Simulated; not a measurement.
Crystals of one structure type (rock salt) and one family of elements, relaxed and computed with PBEsol in a plane-wave PAW code.

| crystal | V (Å³/atom) | B₀ by P(V) fit (GPa) |
|---|---|---|
| KF | 18.68 | 33.2 |
| LiI | 25.70 | 22.6 |
| NaBr | 26.02 | 21.5 |
| KCl | 30.42 | 18.4 |
| KBr | 35.13 | ? |
| CsCl | 41.03 | 14.7 |
| KI | 43.00 | 12.2 |

Problem. Fit a straight line to ln B₀ against ln V and predict the withheld value.

Solution. Least squares on the 6 shown rows: ln B₀ = -1.11 × ln V + (6.725), with a scatter of 5 %. For KBr this gives 16.0. The run itself gave 15.4, within the scatter.

Not the usual ambient phase: CsCl, rock salt. All cells were relaxed under the symmetry of their starts (and spin orders); stability against distortions was not tested throughout. Scalar-relativistic: spin–orbit coupling is off unless named, which matters more the heavier the elements.

Potentials: the later of the program's two PAW sets.
